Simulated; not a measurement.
MoPd (L1₀ or tetragonal B2, space group No. 123) at seven volumes, plane-wave PAW PBEsol, shape and atoms relaxed at each. One row is withheld.

| V (Å³/atom) | P (GPa) |
|---|---|
| 13.380 | 30.46 |
| 13.821 | 18.51 |
| 14.262 | ? |
| 14.704 | 0.00 |
| 15.145 | -7.11 |
| 15.586 | -13.08 |
| 16.027 | -18.08 |

Fit the shown pressures and predict the withheld one.

P = (3/2)B₀(x^(7/2) − x^(5/2))[1 + (3/4)(B′ − 4)(x − 1)] with x = (V₀/V)^(2/3). Least squares on the six rows gives V₀ = 14.704 Å³/atom, B₀ = 258 GPa, B′ = 4.77. At V = 14.262, x = 1.0206 and P = 8.47 GPa. The run itself gave 8.46 GPa.

Space group P4/mmm (L1₀ or tetragonal B2). The start of the workflow was typed in or built on a structure type; neither database checked (COD, Materials Project) lists it. Its standing as an ambient phase is unchecked. The cell was relaxed with PBEsol under the symmetry of its start; of distortions, only those at the zone centre were tested. The run is not spin-polarised.

Potentials: the earlier of the program's two PAW sets. The files were generated under PBE; for other functionals the program regenerates the frozen cores, and for LDA and PBEsol the local potential too.
